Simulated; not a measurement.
Br (molecular I2 type), relaxed and computed with several functionals (plane waves, PAW).

| functional | a (Å) | c (Å) | V (Å³/atom) | gap (eV) |
|---|---|---|---|---|
| r²SCAN+D4 | 6.905 | 8.705 | 31.59 | 1.66 |
| PBE | 8.725 | 8.711 | 40.57 | 1.36 |
| PBEsol | 7.200 | 8.532 | 30.89 | 1.20 |
| LDA | 6.655 | 8.415 | 27.47 | 1.06 |
| r²SCAN | … | … | … | … |
| PBE+D3(BJ) | 6.984 | 8.578 | 31.06 | 1.31 |

Question: Complete the blanks.

Answer: 
- r²SCAN, a (Å): 7.105
- r²SCAN, c (Å): 8.762
- r²SCAN, V (Å³/atom): 33.05
- r²SCAN, gap (eV): 1.68

Relaxed far from the usual cell of the phase: Br, molecular I2 type with PBE; Br, molecular I2 type with LDA. Gas or liquid at ambient conditions: Br, molecular I2 type. Weakly bound layers, chains or molecules computed without a dispersion correction, so cells and soft constants are ill determined: Br, molecular I2 type with PBE; Br, molecular I2 type with PBEsol; Br, molecular I2 type with LDA; Br, molecular I2 type with r²SCAN. All cells were relaxed under the symmetry of their starts (and spin orders); stability against distortions was not tested throughout. Scalar-relativistic: spin–orbit coupling is off unless named, which matters more the heavier the elements.

Potentials: the later of the program's two PAW sets.

The program is a plane-wave DFT code.
